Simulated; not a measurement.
A geometry of ZnAu away from equilibrium: the start of the relaxation of a relaxed ZnAu cell, doubled along one cell vector, shaken by Gaussian noise of σ = 0.08 Å a coordinate. Level of theory: PBE (plane waves to 420 eV, PAW, scalar-relativistic). Γ-centred k-mesh 12×12×4 on the run's cell (coarser than for final values), Fermi–Dirac smearing 0.05 eV.

```xyz
8
Lattice="1.4342 -5.3575 0.0000 1.4342 5.3575 0.0000 0.0000 0.0000 8.7749" Properties=species:S:1:pos:R:3 pbc="T T T"
Au     1.3973    -1.0488     3.3834
Au     1.4423    -0.9516     7.6255
Au     1.4685     0.9175     1.2124
Au     1.3784     0.9640     5.5054
Zn     1.4522    -3.7762     3.2309
Zn     1.4608    -3.6014     7.6684
Zn     1.4401     3.6916     1.1384
Zn     1.4398     3.7174     5.4599
```

Task: What forces act on the atoms (eV/Å)?

Result: 
```tsv
atom	Fx	Fy	Fz
Au1	0.11	-0.04	-0.54
Au2	0.00	-0.02	0.53
Au3	-0.04	0.01	-1.07
Au4	0.12	0.33	-0.19
Zn5	-0.02	0.31	0.77
Zn6	-0.06	-0.16	0.29
Zn7	-0.02	-0.09	-0.20
Zn8	-0.09	-0.34	0.41
```

Task: What is the pressure?

Result: +1.2 GPa, compression positive.

Task: How far above the relaxed end point is this geometry?

Result: 0.02 eV/atom; the path ends in C2/m (No. 12) at a tolerance of 0.01 Å, Cmcm (No. 63) at 0.1 Å.

No spin polarisation in the result.

The end of the path is a generated cell of ZnAu: the first start was made by placing the elements on the sites of a structure type, and the end was not matched to a known phase here, so it may be hypothetical. Known forms of ZnAu include space group No. 221.
